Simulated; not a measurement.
InGaAs2:
```
InGaAs2
1.0
    2.05541     1.18669     6.73979
   -2.05541     1.18669     6.73979
    0.00000    -2.37338     6.73979
In Ga As
1 1 2
Direct
  0.62428   0.62428   0.62428
  0.12504   0.12504   0.12504
  0.00532   0.00532   0.00532
  0.49534   0.49534   0.49534
```

Relaxed with LDA. Special points in fractions of this cell's reciprocal vectors: Γ (0.000, 0.000, 0.000); T (0.500, 0.500, 0.500); H2 (0.813, 0.187, 0.500); H0 (0.500, -0.187, 0.187); L (0.500, 0.000, 0.000); S0 (0.344, -0.344, 0.000); S2 (0.656, 0.000, 0.344); F (0.500, 0.000, 0.500).

List the band energies nearest the Fermi level at these points for plane-wave PAW LDA.

In eV from the Fermi level; about four levels below and three above (degenerate sets whole), none deeper than 8.9 eV; points with the same levels are listed once.

```json
[
 {"k": "Γ", "below": "-0.46 -0.15 -0.02 -0.02", "above": "0.96 3.58 3.58"},
 {"k": "T", "below": "-1.06 -1.06 -0.45 -0.45", "above": "0.51 1.73 4.11 4.11"},
 {"k": "H2", "below": "-3.81 -3.52 -2.27 -2.05", "above": "2.20 2.31 4.63"},
 {"k": "L", "below": "-3.27 -3.16 -2.32 -1.77", "above": "1.60 2.46 4.15"},
 {"k": "S0", "below": "-3.92 -3.45 -2.38 -2.03", "above": "1.96 3.15 3.90"},
 {"k": "F", "below": "-2.72 -2.70 -1.24 -1.13", "above": "0.63 1.25 1.66"}
]
```

Space group R3m. The workflow started from a Materials Project entry (that database holds measured and hypothetical structures alike); the Crystallography Open Database copy checked does not list it. With In and Ga taken as one species the cell has the higher symmetry F-43m, so it may be an ordered model of a mixed-site phase. Its standing as an ambient phase is unchecked. The LDA relaxation kept the symmetry of its start; of distortions, only those at the zone centre were tested. The Fermi level of a semimetal is unsure by some 0.05 eV on such meshes. Scalar-relativistic: spin–orbit coupling is off unless named, which matters more the heavier the elements.

Potentials: the later of the program's two PAW sets.
